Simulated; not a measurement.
# TiHg3Sb2 and its competing phases

The calculation used DFT PBE, scalar-relativistic, plane waves, PAW. All cells share a 420 eV cutoff and Γ-centred k meshes spaced at most about 0.3 Å⁻¹ (about 0.25 or finer for metals, 2π included). No spin polarisation.

Energies over the elements count from the elements' standard structures at the same level, with no fitted energy shifts. The references include crystalline Hg.

Temperature and zero-point effects are left out. These runs have no spin–orbit coupling, which can matter for Hg and Sb.

The competitors are the elements and 10 reference phases of this chemical system (from databases or known types, among them Hg3Sb, HgSb, Ti2Sb, Ti3Hg, Ti3Sb, Ti5Sb3, TiHg, TiHg3), relaxed at the same level; other known phases may be missing.

The candidate was reached from: Hf2CuSb3 type (P-4m2).

Space group P-4m2 (No. 115). a = 4.647 Å, b = 4.647 Å, c = 7.007 Å, α = 90.00°, β = 90.00°, γ = 90.00°
```tsv
atom	site	symmetry	x	y	z
Ti	1a	-4m2	0.0000	0.0000	0.0000
Hg	1b	-4m2	0.5000	0.5000	0.0000
Hg	2g	2mm.	0.0000	0.5000	0.3181
Sb	2g	2mm.	0.0000	0.5000	0.7403
```

Question: Where does it stand against these competitors?

Answer: Not stable. Its formation energy is 0.053 eV/atom. The lowest competing mixture at this composition is this:

| phase | space group | source | share of atoms | ΔE_f (eV/atom) |
| --- | --- | --- | --- | --- |
| Hg | - | element | 0.5000 | -0.0188 |
| TiSb2 | I4/mcm (No. 140) | COD | 0.5000 | -0.393 |

The lowest database cell of Hg (-0.0188) lies slightly below the reference, hence the non-zero entry.

The mixture lies at -0.206 eV/atom, and the candidate lies 0.26 eV/atom above it. The candidate matches no cell in the subsets of the Crystallography Open Database and the Materials Project at hand. The margin is far too high for a likely synthesis.
